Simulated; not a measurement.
With the unnamed program at the PBEsol level (PAW), Hf$_{6}$O in the trigonal phase (P-31m; Hf on 6k, O on 1a) relaxes to a = 5.499 Å, c = 5.064 Å. O has 6 nearest neighbours from 2.25 Å (octahedral). Against the elements it lies at -0.81 eV/atom, with no fitted shifts.

Electronic character: metallic (no gap).

The bulk modulus is 136 GPa.

The start of the workflow was typed in or built on a structure type; neither database checked (COD, Materials Project) lists it. Whether it is the stable phase at ambient conditions was not checked. The cell was relaxed with PBEsol under the symmetry of its start; whether a distortion lowers the energy is not shown. The run is not spin-polarised. The references are the lowest solids computed at this level, not always the standard phases (solids in place of the gases). Scalar-relativistic: spin–orbit coupling is off unless named, which matters more the heavier the elements.

Potentials: the earlier of the program's two PAW sets. The files were generated under PBE; for other functionals the program regenerates the frozen cores, and for LDA and PBEsol the local potential too.
